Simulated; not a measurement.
Relaxed hypothetical Al2O3 (space group Cc):

```
Al2O3
1.0
    4.91118    -2.76511     0.00000
    4.91118     2.76511     0.00000
   -3.09151     0.00000     4.78713
Al O
4 6
Direct
  0.00563   0.15884   0.51726
  0.15884   0.00563   0.01726
  0.68815   0.79965   0.49222
  0.79965   0.68815   0.99222
  0.01933   0.30516   0.88469
  0.30516   0.01933   0.38469
  0.86900   0.87640   0.86353
  0.87640   0.86900   0.36353
  0.43425   0.76056   0.86734
  0.76056   0.43425   0.36734
```

The atoms are displaced by Q × the pattern below (from a DFPT mode at Γ, largest move 1; Q in Å), at fixed cell.

```json
[
 {"atom": "Al1", "x": "-0.316", "y": "0.063", "z": "0.031"},
 {"atom": "Al2", "x": "-0.316", "y": "-0.063", "z": "0.031"},
 {"atom": "Al3", "x": "-0.239", "y": "0.339", "z": "-0.165"},
 {"atom": "Al4", "x": "-0.239", "y": "-0.339", "z": "-0.165"},
 {"atom": "O5", "x": "0.448", "y": "0.892", "z": "-0.053"},
 {"atom": "O6", "x": "0.448", "y": "-0.892", "z": "-0.053"},
 {"atom": "O7", "x": "0.634", "y": "-0.124", "z": "0.317"},
 {"atom": "O8", "x": "0.634", "y": "0.124", "z": "0.317"},
 {"atom": "O9", "x": "-0.145", "y": "-0.030", "z": "-0.038"},
 {"atom": "O10", "x": "-0.145", "y": "0.030", "z": "-0.038"}
]
```

Method: PBE (plane waves to 420 eV, PAW, scalar-relativistic). k mesh 7×7×7 (Γ-centred), Fermi-Dirac smearing 0.05 eV. Energies are smeared free energies. Al2O3 was placed on the given prototype; in this space group it isn't among the measured cells at hand, so it is a hypothetical phase, unless it forms under other conditions; the measured ambient cells at hand have space group No. 167. Al2O3 was relaxed with its symmetry unable to fall. ΔE is measured from the undisplaced structure.

| Q (Å) | ΔE (meV/cell) |
|---|---|
| -0.180 | 2014 |
| -0.120 | 883 |
| -0.060 | 222 |
| 0.000 | 0 |
| 0.060 | 237 |
| 0.120 | 1008 |
| 0.180 | 2455 |

### Question
Which DFPT wavenumber at Γ belongs to this mode?
(A) 535 cm⁻¹
(B) 81 cm⁻¹
(C) 211 cm⁻¹
(D) 723 cm⁻¹

### Answer
D, 723 cm⁻¹. The curvature of the scan gives 723 cm⁻¹

(For displaced atoms, the force is minus the slope of the energy, and its curvature is a force constant, which sets phonon frequencies.)
